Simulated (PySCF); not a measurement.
HBrZn (SMILES [ZnH][Br]): properties at several levels of theory

**Molecular properties.** Dipole moment: 1.72 D (CAM-B3LYP/def2-TZVPD, PySCF) [1]. Dipole moment: 1.67 D (PBE0/def2-TZVPD, PySCF) [1]. Highest occupied level: -9.68 eV (CAM-B3LYP/def2-TZVPD, PySCF) [1]. Highest occupied level: -8.36 eV (PBE0/def2-TZVPD, PySCF) [1]. Mean static polarisability: 47.9 bohr³ (CAM-B3LYP/def2-TZVPD, PySCF) [1]. Mean static polarisability: 48.3 bohr³ (PBE0/def2-TZVPD, PySCF) [1]. Orbital gap: 9.57 eV (CAM-B3LYP/def2-TZVPD, PySCF) [1]. Orbital gap: 7.57 eV (PBE0/def2-TZVPD, PySCF) [1].

[1] gas phase, geometry B3LYP-D3(BJ)/def2-TZVP.

Read each number with its level of theory.
